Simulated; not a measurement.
Input:

Input:
```yaml
crystal:
  lattice:
    - [7.1136205379, 0.0, 0.0]
    - [0.0, 7.1136205379, 0.0]
    - [0.0, 0.0, 3.7051648498]
  atoms:
    - { symbol: Hf, position: [0.0, 0.0, 0.0] }
    - { symbol: Hf, position: [0.5, 0.5, 0.0] }
    - { symbol: Hf, position: [0.1698469644, 0.6698469644, 0.5] }
    - { symbol: Hf, position: [0.8301530356, 0.3301530356, 0.5] }
    - { symbol: Hf, position: [0.3301530356, 0.1698469644, 0.5] }
    - { symbol: Hf, position: [0.6698469644, 0.8301530356, 0.5] }
    - { symbol: Ge, position: [0.6306991554, 0.1306991554, 0.0] }
    - { symbol: Ge, position: [0.3693008446, 0.8693008446, 0.0] }
    - { symbol: Ge, position: [0.8693008446, 0.6306991554, 0.0] }
    - { symbol: Ge, position: [0.1306991554, 0.3693008446, 0.0] }
kpoints:
  mp_grid: { grid: [6, 6, 11] }
  band_path:
    path:
      - [[0.0, 0.0, 0.0], [0.0, 0.5, 0.0], [0.5, 0.5, 0.0], [0.0, 0.0, 0.0], [0.0, 0.0, 0.5], [0.0, 0.5, 0.5], [0.5, 0.5, 0.5], [0.0, 0.0, 0.5]]  # Γ-X-M-Γ-Z-R-A-Z
      - [[0.0, 0.5, 0.0], [0.0, 0.5, 0.5]]  # X-R
      - [[0.5, 0.5, 0.0], [0.5, 0.5, 0.5]]  # M-A
    npoints: 12
hamiltonian:
  xc: r2scan
  pseudopotentials: { paw: { folder: ./paw }, kind: paw }
scf:
  n_extra_bands: 20
  convergence: { dr2_threshold: 0.0000000001 }
  occupations: { method: gaussian, width: 0.05 }
checkpoint: { write: metal.run }
output:
  forces: true
  stress: true
  eigenvalues: true
  cutoff_correction: 700 eV
  dos:
    e_range: [-15.0, 12.0]
    de: 0.05
    nscf_kmesh: { grid: [9, 9, 17] }
    projected: { site_lists: { cell: [Ge, Hf] } }
```

Output (shortened):

```
Pseudopotential: Hf, paw, valence charge 26
Pseudopotential: Ge, paw, valence charge 14
Functional definition: r2SCAN
Crystal: 10 atoms, lattice volume = 187.495 Å³
Basis set: ecut = 500 eV, 4769 PW (Γ), exchange–correlation on 216×216×120 points (64 copies of the dense FFT grid, shifted against one another)
Bands: 126, of which v1, the nominal top of the filled ones, is band 106 counted from 1 (105 counted from 0)
Symmetry: 16 space group operations
Space group: P4/mbm (ITA 127), of the structure as read, at distance tolerance 5.7e-5 Å
k-points: 60 of 396
SCF iter   1: F=—  HF=-111623.616448 eV  |F-HF|=—  |Δ(HF+E_count)|=         —  Δρ=5.41e-2  dr2=1.12e1  dr2_τ=1.71e-1  ethr=3.10e-3  ⟨swp⟩=4.7  Hψ=22307  notcnv=0  defer=168
preconditioner: auto → Kerker (q_TF=auto, 2.785 Å⁻¹)
SCF iter   2: F=—  HF=-111622.403957 eV  |F-HF|=—  |Δ(HF+E_count)|=    1.21e0  Δρ=3.00e-2  dr2=3.27e0  dr2_τ=5.60e-2  ethr=3.10e-3  ⟨swp⟩=2.0  Hψ=13963  notcnv=0  defer=858
SCF iter   3: F=—  HF=-111622.166145 eV  |F-HF|=—  |Δ(HF+E_count)|=   2.38e-1  Δρ=1.48e-2  dr2=8.14e-1  dr2_τ=1.22e-2  ethr=1.54e-3  ⟨swp⟩=2.0  Hψ=10872  notcnv=0  defer=858
SCF iter   4: F=—  HF=-111621.989272 eV  |F-HF|=—  |Δ(HF+E_count)|=   1.77e-1  Δρ=5.03e-3  dr2=7.57e-2  dr2_τ=1.59e-3  ethr=3.84e-4  ⟨swp⟩=2.9  Hψ=14700  notcnv=0  defer=822
SCF iter   5: F=—  HF=-111621.983232 eV  |F-HF|=—  |Δ(HF+E_count)|=   6.04e-3  Δρ=2.79e-3  dr2=1.73e-2  dr2_τ=5.40e-4  ethr=3.57e-5  ⟨swp⟩=2.0  Hψ=12893  notcnv=0  defer=820
SCF iter   6: F=—  HF=-111621.974873 eV  |F-HF|=—  |Δ(HF+E_count)|=   8.36e-3  Δρ=9.03e-4  dr2=2.34e-3  dr2_τ=1.11e-4  ethr=8.14e-6  ⟨swp⟩=2.0  Hψ=11794  notcnv=0  defer=820
SCF iter   7: F=—  HF=-111621.975087 eV  |F-HF|=—  |Δ(HF+E_count)|=   2.14e-4  Δρ=4.16e-4  dr2=5.90e-4  dr2_τ=8.56e-5  ethr=1.10e-6  ⟨swp⟩=2.0  Hψ=12956  notcnv=0  defer=820
SCF iter   8: F=—  HF=-111621.974839 eV  |F-HF|=—  |Δ(HF+E_count)|=   2.48e-4  Δρ=2.59e-4  dr2=1.17e-4  dr2_τ=1.07e-5  ethr=2.79e-7  ⟨swp⟩=2.0  Hψ=13114  notcnv=0  defer=820
SCF iter  16: F=-111621.975036 eV  HF=-111621.975036 eV  |F-HF|=8.73e-11  |Δ(HF+E_count)|=  4.37e-11  Δρ=9.20e-8  dr2=1.71e-11  dr2_τ=1.32e-12  ethr=1.00e-12  ⟨swp⟩=11.2  Hψ=37047  notcnv=0
SCF 1 converged in 16 iterations: F = -111621.975036 eV  dr2 = 1.71e-11
NSCF: frozen V_eff on 111 k-points
NSCF: frozen V_eff on 135 k-points
SCF converged after 16 iterations
Free energy (F): -111621.975036 eV
Harris-Foulkes:  -111621.975036 eV  (|F-HF|=8.73e-11)
Internal energy: -111621.965460 eV  (E = F + TS)
E sigma→0 (E₀):  -111621.970248 eV
Entropy (-TS):   -0.009576 eV (-0.958 meV/atom)
Estimated correction to a cutoff of 700 eV: -0.009066 eV
Fermi energy:    17.322894 eV
--- Per-component energies (eV) ---
  E_band       = -373.841921
  E_kinetic    = 2824.403277
  E_local      = -44658.738024  (includes V_loc(G=0)·N_el)
  E_nonlocal   = 1208.833805
  E_hartree    = 21850.690534
  E_xc         = -1778.371356
  E_vxc        = -1962.417578  (∫ρ·V_xc dr)
  E_paw        = -54426.253089  (= ΣΔE_a)
  E_vpaw       = -1586.042703  (= ΣTr[D̂ρ^β])
  E_aug_tail   = 0.000487  (compensation charges beyond the density's cutoff)
  E_vtau       = 98.737705  (kinetic-family band-sum trace: ∫τ·v_τ [+ j·A + Jᵃ·Aᵃ] dr)
  E_ewald      = -36640.117375
  E_core_change = -2.413718  (= ΣΔE_core)
  E_smearing   = -0.009576  (= −TS)
  E_closure    = 0.000000  (closes the sum)
  Σ components = -111621.975036   (vs F -111621.975036, Δ=0.00e0)
  [band-id]    e_kinetic+e_local+e_nonlocal+2·e_hartree+e_vxc+e_vpaw+e_augmentation_tail+e_vtau = -373.841965   (vs E_band -373.841921, Δ=-4.35e-5)
--- Forces (eV/Å), atoms counted from 1 ---
  atom   1  Hf     0.00000000     0.00000000     0.00000000
  atom   2  Hf     0.00000000     0.00000000     0.00000000
  atom   3  Hf     0.00024306     0.00024306     0.00000000
  atom   4  Hf    -0.00024306    -0.00024306     0.00000000
  atom   5  Hf    -0.00024306     0.00024306     0.00000000
  atom   6  Hf     0.00024306    -0.00024306     0.00000000
  atom   7  Ge     0.00131885     0.00131885     0.00000000
  atom   8  Ge    -0.00131885    -0.00131885     0.00000000
  atom   9  Ge    -0.00131885     0.00131885     0.00000000
  atom  10  Ge     0.00131885    -0.00131885     0.00000000
  max |Σ_I F_I| component: 1.08e-17 eV/Å
--- Stress (GPa, compression-positive) ---
       -0.002720       0.000000       0.000000
        0.000000      -0.002720       0.000000
        0.000000       0.000000       0.000606
  P = ⅓ Tr σ = -0.0016 GPa (-0.016 kbar)
--- Band table (eV; the first three rows and the last of 60) ---
  k-point 0: bands = ["-46.3493", "-46.3428", "-46.3410", "-46.3410", "-46.0373", "-46.0354", "-14.4931", "-14.4541", "-14.4541", "-14.4023", "-14.3965", "-14.3550", "-14.3492", "-14.3492", "-14.3135", "-14.3135", "-14.2860", "-14.2064", "-14.0755", …
  k-point 1: bands = ["-46.3490", "-46.3426", "-46.3408", "-46.3408", "-46.0371", "-46.0353", "-14.4911", "-14.4465", "-14.4465", "-14.4119", "-14.3944", "-14.3702", "-14.3702", "-14.3633", "-14.3071", "-14.3071", "-14.2980", "-14.2055", "-14.0657", …
  k-point 2: bands = ["-46.3480", "-46.3421", "-46.3402", "-46.3402", "-46.0366", "-46.0352", "-14.4857", "-14.4359", "-14.4359", "-14.4311", "-14.4036", "-14.4036", "-14.3954", "-14.3855", "-14.3288", "-14.2966", "-14.2966", "-14.2033", "-14.0438", …
  k-point 59: bands = ["-46.3425", "-46.3425", "-46.3384", "-46.3384", "-46.0349", "-46.0349", "-14.5582", "-14.5582", "-14.4543", "-14.4543", "-14.4304", "-14.4304", "-14.3775", "-14.3775", "-14.2761", "-14.2761", "-14.2433", "-14.2433", "-14.0799", …
```

Cost: about 10 core-minutes (a rough figure) on shared cores.

The workflow started from a Materials Project entry (that database holds measured and hypothetical structures alike); the Crystallography Open Database copy checked does not list it. Whether it is the stable phase at ambient conditions was not checked. The r²SCAN relaxation kept the symmetry of its start; whether a distortion lowers the energy is not shown. No spin polarisation was allowed. Spin–orbit coupling is left out wherever it is not named.

Potentials: the earlier of the program's two PAW sets. The files were generated under PBE; for other functionals the program regenerates the frozen cores, and for LDA and PBEsol the local potential too.

The program is a plane-wave DFT code.
